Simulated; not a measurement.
Input:

Input:
```yaml
crystal:
  lattice:
    - [2.679779601, 0.0, 0.0]
    - [0.0, 2.679779601, 0.0]
    - [0.0, 0.0, 3.2196067974]
  atoms:
    - { symbol: Zn, position: [0.5, 0.5, 0.5] }
    - { symbol: Ni, position: [0.0, 0.0, 0.0] }
kpoints:
  mp_grid: { grid: [15, 15, 13] }
hamiltonian:
  xc: r2scan
  pseudopotentials: { kind: paw }
scf:
  occupations: { method: gaussian, width: 0.1 }
relax:
  f_tol: 0.01
  max_steps: 60
  cell: { stress_tol: 0.03 }
output: { eigenvalues: true }
```

Output (shortened):

```
Pseudopotential: Zn, paw, valence charge 12
Pseudopotential: Ni, paw, valence charge 18
Functional definition: r2SCAN
Crystal: 2 atoms, lattice volume = 23.121 Å³
Basis set: ecut = 500 eV, 575 PW (Γ), exchange–correlation on 80×80×96 points (64 copies of the dense FFT grid, shifted against one another)
Bands: 19, of which v1, the nominal top of the filled ones, is band 15 counted from 1 (14 counted from 0)
Symmetry: 16 space group operations
Space group: P4/mmm (ITA 123), of the structure as read, at distance tolerance 2.8e-5 Å
k-points: 252 of 2925
SCF iter   1: F=—  HF=-9171.414023 eV  |F-HF|=—  |Δ(HF+E_count)|=         —  Δρ=2.47e-2  dr2=7.62e-2  dr2_τ=4.35e-2  ethr=1.77e-3  ⟨swp⟩=5.5  Hψ=22838  notcnv=0
preconditioner: auto → none
SCF iter   2: F=—  HF=-9171.470635 eV  |F-HF|=—  |Δ(HF+E_count)|=   5.66e-2  Δρ=5.04e-3  dr2=1.82e-3  dr2_τ=5.78e-4  ethr=2.54e-4  ⟨swp⟩=2.4  Hψ=11169  notcnv=0  defer=22
SCF iter   3: F=—  HF=-9171.469962 eV  |F-HF|=—  |Δ(HF+E_count)|=   6.73e-4  Δρ=9.21e-3  dr2=1.37e-2  dr2_τ=4.60e-5  ethr=6.06e-6  ⟨swp⟩=2.2  Hψ=9644  notcnv=0  defer=22
SCF iter   4: F=—  HF=-9171.471143 eV  |F-HF|=—  |Δ(HF+E_count)|=   1.18e-3  Δρ=1.18e-2  dr2=2.18e-2  dr2_τ=5.91e-5  ethr=6.06e-6  ⟨swp⟩=2.1  Hψ=9556  notcnv=0  defer=22
SCF iter   5: F=—  HF=-9171.468791 eV  |F-HF|=—  |Δ(HF+E_count)|=   2.35e-3  Δρ=6.05e-3  dr2=5.64e-3  dr2_τ=2.35e-5  ethr=6.06e-6  ⟨swp⟩=2.8  Hψ=9483  notcnv=0  defer=21
SCF iter   6: F=—  HF=-9171.468168 eV  |F-HF|=—  |Δ(HF+E_count)|=   6.23e-4  Δρ=1.42e-3  dr2=3.13e-4  dr2_τ=1.92e-6  ethr=6.06e-6  ⟨swp⟩=2.0  Hψ=6002  notcnv=0  defer=21
SCF iter   7: F=—  HF=-9171.468138 eV  |F-HF|=—  |Δ(HF+E_count)|=   2.98e-5  Δρ=1.07e-4  dr2=1.55e-6  dr2_τ=1.45e-8  ethr=1.04e-6  ⟨swp⟩=2.1  Hψ=5843  notcnv=0  defer=21
SCF iter   8: F=—  HF=-9171.468139 eV  |F-HF|=—  |Δ(HF+E_count)|=   1.09e-6  Δρ=1.46e-5  dr2=2.83e-8  dr2_τ=5.20e-10  ethr=3.33e-10  ⟨swp⟩=6.1  Hψ=30174  notcnv=0
SCF iter   9: F=-9171.468139 eV  HF=-9171.468139 eV  |F-HF|=1.07e-8  |Δ(HF+E_count)|=   8.64e-9  Δρ=8.35e-6  dr2=9.53e-9  dr2_τ=6.32e-11  ethr=9.44e-11  ⟨swp⟩=3.2  Hψ=20232  notcnv=0
SCF 1 converged in 9 iterations: F = -9171.468139 eV  dr2 = 9.53e-9
relax step   1: F+E_penalty+E_count = -9171.46813881 eV  Δ(F+E_penalty+E_count) = +0.000e0 eV  max|allowed force component| = 0.0 eV/Å  Δτ_max = 0.0000 Å  P = +0.033 GPa  Ω = 23.121 Å³  (9 SCF iters, dr2 threshold 1.00e-7 eV, accepted)
Crystal: 2 atoms, lattice volume = 23.124 Å³
iter 1 solved again at ethr=4.51e-9 eV; its pass at ethr=3.10e-3 eV (dr2=1.35e-6 eV) is discarded
SCF iter   1: F=—  HF=-9171.468164 eV  |F-HF|=—  |Δ(HF+E_count)|=         —  Δρ=1.26e-4  dr2=2.00e-6  dr2_τ=1.93e-5  ethr=4.51e-9  ⟨swp⟩=3.0  Hψ=29451  notcnv=0
preconditioner: auto → none
SCF iter   2: F=—  HF=-9171.468194 eV  |F-HF|=—  |Δ(HF+E_count)|=   2.98e-5  Δρ=1.35e-4  dr2=2.37e-6  dr2_τ=1.54e-8  ethr=4.51e-9  ⟨swp⟩=2.1  Hψ=8612  notcnv=0
SCF iter   3: F=—  HF=-9171.468194 eV  |F-HF|=—  |Δ(HF+E_count)|=   7.37e-8  Δρ=1.19e-4  dr2=2.06e-6  dr2_τ=1.04e-8  ethr=4.51e-9  ⟨swp⟩=2.3  Hψ=7396  notcnv=0
SCF iter   4: F=—  HF=-9171.468194 eV  |F-HF|=—  |Δ(HF+E_count)|=   1.58e-7  Δρ=4.66e-5  dr2=2.44e-7  dr2_τ=5.68e-9  ethr=4.51e-9  ⟨swp⟩=1.0  Hψ=4801  notcnv=0
SCF iter   5: F=-9171.468194 eV  HF=-9171.468194 eV  |F-HF|=6.63e-8  |Δ(HF+E_count)|=   5.45e-8  Δρ=1.92e-5  dr2=5.46e-8  dr2_τ=1.11e-9  ethr=4.50e-10  ⟨swp⟩=5.8  Hψ=22679  notcnv=0
SCF 2 converged in 5 iterations: F = -9171.468194 eV  dr2 = 5.46e-8
relax step   2: F+E_penalty+E_count = -9171.46819370 eV  Δ(F+E_penalty+E_count) = -5.489e-5 eV  max|allowed force component| = 0.0 eV/Å  Δτ_max = 0.0000 Å  P = +0.006 GPa  Ω = 23.124 Å³  energy of the carried Pulay correction = -2.238e-6 eV  (5 SCF iters, dr2 …
Crystal: 2 atoms, lattice volume = 23.124 Å³
iter 1 solved again at ethr=7.07e-8 eV; its pass at ethr=3.10e-3 eV (dr2=2.12e-5 eV) is discarded
SCF iter   1: F=—  HF=-9171.467759 eV  |F-HF|=—  |Δ(HF+E_count)|=         —  Δρ=5.17e-4  dr2=3.29e-5  dr2_τ=3.55e-4  ethr=7.07e-8  ⟨swp⟩=3.1  Hψ=30248  notcnv=0
preconditioner: auto → none
SCF iter   2: F=—  HF=-9171.468309 eV  |F-HF|=—  |Δ(HF+E_count)|=   5.50e-4  Δρ=4.99e-4  dr2=3.10e-5  dr2_τ=2.47e-7  ethr=7.07e-8  ⟨swp⟩=2.1  Hψ=8621  notcnv=0
SCF iter   3: F=—  HF=-9171.468313 eV  |F-HF|=—  |Δ(HF+E_count)|=   3.65e-6  Δρ=5.11e-4  dr2=3.85e-5  dr2_τ=1.90e-7  ethr=7.07e-8  ⟨swp⟩=2.7  Hψ=7862  notcnv=0
SCF iter   4: F=—  HF=-9171.468309 eV  |F-HF|=—  |Δ(HF+E_count)|=   3.35e-6  Δρ=1.54e-4  dr2=2.14e-6  dr2_τ=9.23e-8  ethr=7.07e-8  ⟨swp⟩=2.1  Hψ=5452  notcnv=0
SCF iter   5: F=—  HF=-9171.468310 eV  |F-HF|=—  |Δ(HF+E_count)|=   1.06e-6  Δρ=4.02e-5  dr2=1.69e-7  dr2_τ=6.00e-9  ethr=7.13e-9  ⟨swp⟩=2.4  Hψ=7017  notcnv=0
SCF iter   6: F=-9171.468311 eV  HF=-9171.468311 eV  |F-HF|=1.60e-8  |Δ(HF+E_count)|=   7.67e-8  Δρ=1.36e-5  dr2=2.02e-8  dr2_τ=2.73e-10  ethr=3.67e-10  ⟨swp⟩=6.1  Hψ=23820  notcnv=0
SCF 3 converged in 6 iterations: F = -9171.468311 eV  dr2 = 2.02e-8
relax step   3: F+E_penalty+E_count = -9171.46831053 eV  Δ(F+E_penalty+E_count) = -1.168e-4 eV  max|allowed force component| = 0.0 eV/Å  Δτ_max = 0.0000 Å  P = +0.007 GPa  Ω = 23.124 Å³  energy of the carried Pulay correction = +3.776e-7 eV  (6 SCF iters, dr2 …
Crystal: 2 atoms, lattice volume = 23.124 Å³
iter 1 solved again at ethr=1.84e-7 eV; its pass at ethr=3.10e-3 eV (dr2=5.52e-5 eV) is discarded
SCF iter   1: F=—  HF=-9171.468313 eV  |F-HF|=—  |Δ(HF+E_count)|=         —  Δρ=1.84e-5  dr2=2.59e-8  dr2_τ=4.44e-8  ethr=1.84e-7  ⟨swp⟩=3.5  Hψ=36965  notcnv=0
preconditioner: auto → none
SCF iter   2: F=—  HF=-9171.468313 eV  |F-HF|=—  |Δ(HF+E_count)|=   3.26e-7  Δρ=1.45e-5  dr2=2.38e-8  dr2_τ=1.41e-9  ethr=8.65e-11  ⟨swp⟩=3.2  Hψ=11535  notcnv=0
SCF iter   3: F=—  HF=-9171.468313 eV  |F-HF|=—  |Δ(HF+E_count)|=   1.39e-9  Δρ=1.26e-5  dr2=2.32e-8  dr2_τ=8.23e-10  ethr=7.94e-11  ⟨swp⟩=2.8  Hψ=8368  notcnv=0
SCF iter   4: F=—  HF=-9171.468313 eV  |F-HF|=—  |Δ(HF+E_count)|=  2.18e-11  Δρ=4.31e-6  dr2=1.28e-9  dr2_τ=3.46e-10  ethr=7.75e-11  ⟨swp⟩=1.1  Hψ=4826  notcnv=0
SCF iter   5: F=—  HF=-9171.468313 eV  |F-HF|=—  |Δ(HF+E_count)|=   2.05e-9  Δρ=1.60e-6  dr2=1.73e-10  dr2_τ=4.37e-11  ethr=4.25e-12  ⟨swp⟩=2.0  Hψ=7286  notcnv=0
SCF iter   6: F=-9171.468313 eV  HF=-9171.468313 eV  |F-HF|=2.00e-11  |Δ(HF+E_count)|=  3.86e-10  Δρ=3.32e-7  dr2=6.04e-12  dr2_τ=2.51e-12  ethr=1.00e-12  ⟨swp⟩=6.1  Hψ=30025  notcnv=0
SCF 4 converged in 6 iterations: F = -9171.468313 eV  dr2 = 6.04e-12
relax step   4: F+E_penalty+E_count = -9171.46831298 eV  Δ(F+E_penalty+E_count) = -2.447e-6 eV  max|allowed force component| = 0.0 eV/Å  Δτ_max = 0.0000 Å  P = +0.007 GPa  Ω = 23.124 Å³  stress off target by 1.48e-2 GPa  SCF on the basis re-selected at this …
basis re-selected at this cell: Δ(F+E_penalty+E_count) = -2.447e-6 eV, ΔP = -0.001 GPa vs the last step
the relaxation is at rest under the 16 symmetry operations that the run kept from its start: a minimum is not shown …
SCF converged after 6 iterations
Free energy (F): -9171.468313 eV
Harris-Foulkes:  -9171.468313 eV  (|F-HF|=2.00e-11)
Internal energy: -9171.464665 eV  (E = F + TS)
E sigma→0 (E₀):  -9171.466489 eV
Entropy (-TS):   -0.003648 eV (-1.824 meV/atom)
Fermi energy:    15.647316 eV
--- Per-component energies (eV) ---
  E_band       = -241.866466
  E_kinetic    = 416.734443
  E_local      = -5055.173439  (includes V_loc(G=0)·N_el)
  E_nonlocal   = 1258.264147
  E_hartree    = 2135.704615
  E_xc         = -204.343555
  E_vxc        = -173.099988  (∫ρ·V_xc dr)
  E_paw        = -3494.294122  (= ΣΔE_a)
  E_vpaw       = -971.938520  (= ΣTr[D̂ρ^β])
  E_aug_tail   = 0.000184  (compensation charges beyond the density's cutoff)
  E_vtau       = 11.937554  (kinetic-family band-sum trace: ∫τ·v_τ [+ j·A + Jᵃ·Aᵃ] dr)
  E_ewald      = -4227.874251
  E_core_change = -0.482687  (= ΣΔE_core)
  E_smearing   = -0.003648  (= −TS)
  E_closure    =  0.000000  (closes the sum)
  Σ components = -9171.468313   (vs F -9171.468313, Δ=0.00e0)
  [band-id]    e_kinetic+e_local+e_nonlocal+2·e_hartree+e_vxc+e_vpaw+e_augmentation_tail+e_vtau = -241.866389   (vs E_band -241.866466, Δ=7.74e-5)
--- Forces (eV/Å), atoms counted from 1 ---
  atom   1  Zn     0.00000000     0.00000000     0.00000000
  atom   2  Ni     0.00000000     0.00000000     0.00000000
  max |Σ_I F_I| component: 0.0 eV/Å
--- Stress (GPa, compression-positive) ---
        0.014766       0.000000       0.000000
        0.000000       0.014766       0.000000
        0.000000       0.000000      -0.009930
  P = ⅓ Tr σ = 0.0065 GPa (0.065 kbar)
--- Band table (eV; the first three rows and the last of 252) ---
  k-point 0: bands = ["-90.8954", "-49.8445", "-49.8004", "-49.8004", "4.8377", "7.5591", "7.6428", "8.5196", "8.5196", "8.7072", "13.1927", "13.3487", "14.6721", "14.6721", "14.8631", "19.3875", "25.7413", "25.9307", "25.9307"]
  k-point 1: bands = ["-90.8954", "-49.8449", "-49.8003", "-49.8003", "4.9315", "7.5679", "7.6609", "8.5186", "8.5186", "8.7092", "13.1841", "13.3122", "14.6412", "14.6412", "14.8604", "18.7420", "26.0789", "26.0789", "26.5590"]
  k-point 2: bands = ["-90.8954", "-49.8460", "-49.8003", "-49.8003", "5.2087", "7.5925", "7.7146", "8.5156", "8.5156", "8.7147", "13.1599", "13.1734", "14.5575", "14.5575", "14.8530", "17.4158", "26.5137", "26.5137", "28.4096"]
  k-point 251: bands = ["-90.8870", "-49.8473", "-49.8473", "-49.8412", "7.6350", "7.8951", "7.9031", "8.7778", "9.0111", "12.0605", "12.2826", "12.3595", "14.8154", "15.3806", "19.9809", "20.8029", "21.1160", "21.7052", "22.1524"]
--- Relaxed structure (3 steps of the walk, 3 accepted, 1 SCFs on fresh bases) ---
  F+E_penalty+E_count = -9171.46831298 eV   max|allowed force component| = 0.0 eV/Å   (the final SCF, on the basis selected at the relaxed cell)
  cell:  # Å, volume = 23.1237 Å³
    - [2.6876706591578423, 0.0, 0.0]
    - [0.0, 2.6876706591578423, 0.0]
    - [0.0, 0.0, 3.2011397190887294]
  atoms:
    - { symbol: Zn, position: [0.5, 0.5, 0.4999999999999999] }
    - { symbol: Ni, position: [0.0, 0.0, 0.0] }
```

Cost: around 19 core-seconds (rough) on shared cores.

The workflow started from a Materials Project entry (that database holds measured and hypothetical structures alike); the Crystallography Open Database files this formula in space group No. 123, but the cells were not matched. Whether it is the stable phase at ambient conditions was not checked. Symmetry was held in the r²SCAN relaxation; its stability against distortions is not shown here. No spin polarisation was allowed.

Potentials: the later of the program's two PAW sets.

The program is a plane-wave DFT code.
